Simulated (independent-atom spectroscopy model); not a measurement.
Ba₄Zr₃S₁₀: ion backscattering

Material: Ba₄Zr₃S₁₀, density 4.148 g/cm³ (from a DFT-relaxed cell). Simulated ion backscattering from a thin film (Rutherford cross sections with L'Ecuyer screening, mean atomic weights, no energy loss or resonances); ideal resolution, and atoms about as light as the ion give no peak.

Input settings:

```yaml
task: "rbs"
elements: ["Ba", "Zr", "S"]
counts: [4, 3, 10]
density: 4.148   # g/cm^3
ion: "H"
ion_energy: 0.3   # MeV
scattering_angle: 120   # deg
```

Conditions: 0.3 MeV ¹H ions, scattering angle 120°.

| energy (keV) | assignment | relative intensity | kinematic factor | cross section (b/sr) |
| --- | --- | --- | --- | --- |
| 273.0 | S | 21.0 | 0.9100 | 6.50 |
| 290.2 | Zr | 38.8 | 0.9674 | 40.0 |
| 293.5 | Ba | 100.0 | 0.9782 | 77.4 |
